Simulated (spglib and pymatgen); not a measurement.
**MgF₂: a form to analyse**

MgF2: cubic, a = 5.0123 Å, b = 5.0123 Å, c = 5.0123 Å, α = 90.00°, β = 90.00°, γ = 90.00°.

Problem. Give the spacings of the planes (-2 3 0) and (010) and the angle between them.

Solution. d(-2 3 0) = 1.390 Å, d(010) = 5.012 Å, angle between normals 33.7°; both lie in the zone [0 0 -1].

Problem. Compute d for (-1 3 0) and (313) and their interplanar angle.

Solution. d(-1 3 0) = 1.585 Å, d(313) = 1.150 Å, angle between normals 90.0°; both lie in the zone [9 3 -10].

Problem. Compute d for (133) and (123) and their interplanar angle.

Solution. d(133) = 1.150 Å, d(123) = 1.340 Å, angle between normals 11.2°; both lie in the zone [3 0 -1].

Structure: Materials Project mp-1746, relaxed with DFT. (spglib and pymatgen; tolerance 0.01 Å.)
